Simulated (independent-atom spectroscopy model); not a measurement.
**X-ray reflectivity of AlN / CdTe / Si**

Model calculation of the specular X-ray reflectivity by Parratt recursion with Névot-Croce roughness and Henke factors; no beam divergence or background; θ is the grazing angle of incidence, not 2θ. Photon energy 17479.3 eV; layers from the top.

```
layer  density (g/cm³)  thickness (nm)  roughness of its top (nm)
  AlN             3.18            44.6                       0.21
 CdTe             5.52            2.24                       0.75
   Si             2.33       substrate                       0.49
```

(θ (°), log₁₀ R): (0.060, 0.00), (0.070, 0.00), (0.080, 0.00), (0.090, 0.00), (0.100, 0.00), (0.110, -0.01), (0.120, -0.12), (0.130, -0.52), (0.140, -1.09), (0.150, -1.17), (0.160, -1.02), (0.170, -2.09), (0.180, -1.61), (0.190, -1.36), (0.200, -1.93), (0.210, -2.61), (0.220, -1.72), (0.230, -1.79), (0.240, -2.72), (0.250, -2.54), (0.260, -1.98), (0.270, -2.12), (0.280, -3.19), (0.290, -2.76), (0.300, -2.23), (0.310, -2.36), (0.320, -3.32), (0.330, -3.09), (0.340, -2.48), (0.350, -2.54), (0.360, -3.31), (0.370, -3.55), (0.380, -2.74), (0.390, -2.71), (0.400, -3.27), (0.410, -4.26), (0.420, -3.02), (0.430, -2.88), (0.440, -3.27), (0.450, -5.72), (0.460, -3.36), (0.470, -3.07), (0.480, -3.30), (0.490, -4.55), (0.500, -3.76), (0.510, -3.28), (0.520, -3.38), (0.530, -4.13), (0.540, -4.29), (0.550, -3.53), (0.560, -3.49), (0.570, -3.98), (0.580, -4.89), (0.590, -3.82), (0.600, -3.64), (0.610, -3.93), (0.620, -4.94), (0.630, -4.16), (0.640, -3.82), (0.650, -3.96)

The reflectivity stays below one half from 0.13° on. Away from its ends the grid shows 13 minima deeper than 0.02 in log₁₀ R, and log₁₀ R is -4.0 at 0.65°.
